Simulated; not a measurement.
**TbO2: single run**

The command:

```bash
dft run input.yaml --threads 1 --pin off --max-ram 2560MiB --backend cpu --events-out ev --progress --plain --runs-dir out
```

The input file (plane waves):

```yaml
crystal:
  lattice:
    - [0.0, 2.5528086, 2.5528086]
    - [2.5528086, 0.0, 2.5528086]
    - [2.5528086, 2.5528086, 0.0]
  atoms:
    - { symbol: tb, position: [0.0, 0.0, 0.0], spin: 6.4 }
    - { symbol: O, position: [0.25, 0.25, 0.25] }
    - { symbol: O, position: [0.75, 0.75, 0.75] }
kpoints:
  mp_grid: { grid: [6, 6, 6], shift: [0, 0, 0] }
magnetization:
  spin_polarized: true
scf:
  occupations: { method: fermi_dirac }
  max_iter: 75
hamiltonian:
  pseudopotentials: { kind: paw }
  xc: r2scan
basis:
  ecutwfc: 500
output:
  forces: true
  stress: true
  eigenvalues: true
```

Origin of the cell: a known structure type with other elements, at an estimated volume, so it need not be a known compound.

Output:

```
Error: YAML parse error: error: line 7 column 17: `tb` is not an element symbol (H … Og, case-exact)
 --> <input>:7:17
  |
5 |     - [2.552809, 2.552809, 0.0]
6 |   atoms:
7 |     - { symbol: tb, position: [0.0, 0.0, 0.0], spin: 6.4 }
  |                 ^ `tb` is not an element symbol (H … Og, case-exact)
8 |     - { symbol: O, position: [0.25, 0.25, 0.25] }
9 |     - { symbol: O, position: [0.75, 0.75, 0.75] }
  |
```

Task: Why did it fail?

Result: It holds an unknown element: `crystal.atoms[0].symbol` typed as tb. The input was rejected before any iteration.

Run time: the run behind this (3 atoms in its input) lasted 0.01 s of wall time on one thread of Intel Xeon 6975P-C (Granite Rapids). The host was shared with other jobs. The program was a development build.
